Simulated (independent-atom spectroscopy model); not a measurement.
Simulated: specular X-ray reflectivity by Parratt recursion with Névot-Croce roughness and Henke factors; no beam divergence or background; θ is the grazing angle of incidence, not 2θ. Photon energy 8047.8 eV (λ = 1.5406 Å).

Q: A film of MgO lies on GaAs (density 5.32 g/cm³, roughness 0.22 nm). What thickness, density and surface roughness give this curve?

(θ (°), log₁₀ R): (0.100, 0.00), (0.150, -0.01), (0.200, -0.01), (0.250, -0.03), (0.300, -0.21), (0.350, -1.57), (0.400, -1.46), (0.450, -1.69), (0.500, -2.12), (0.550, -2.84), (0.600, -3.87), (0.650, -3.16), (0.700, -2.92), (0.750, -2.95), (0.800, -3.16), (0.850, -3.60), (0.900, -4.54), (0.950, -5.01), (1.000, -4.12), (1.050, -3.91), (1.100, -3.94), (1.150, -4.14), (1.200, -4.54), (1.250, -5.16), (1.300, -5.20), (1.350, -4.83), (1.400, -4.68), (1.450, -4.71), (1.500, -4.87), (1.550, -5.11), (1.600, -5.35), (1.650, -5.38), (1.700, -5.31), (1.750, -5.26), (1.800, -5.30), (1.850, -5.40), (1.900, -5.52), (1.950, -5.62), (2.000, -5.67), (2.050, -5.68), (2.100, -5.70), (2.150, -5.74), (2.200, -5.80), (2.250, -5.87), (2.300, -5.93), (2.350, -5.98), (2.400, -6.02), (2.450, -6.06), (2.500, -6.10), (2.550, -6.15)

A: The curve was made with thickness 12.4 nm, density 3.13 g/cm³ and roughness 0.97 nm. In a fit the fringe spacing fixes the thickness, the fringe contrast the density (the film is lighter than the substrate, whose critical angle can dominate), and the decay at high angle the roughness. Three successive clear minima on this grid, from 0.95° to 1.65°, give λ/(2Δsin θ) ≈ 13 nm without a refraction correction.
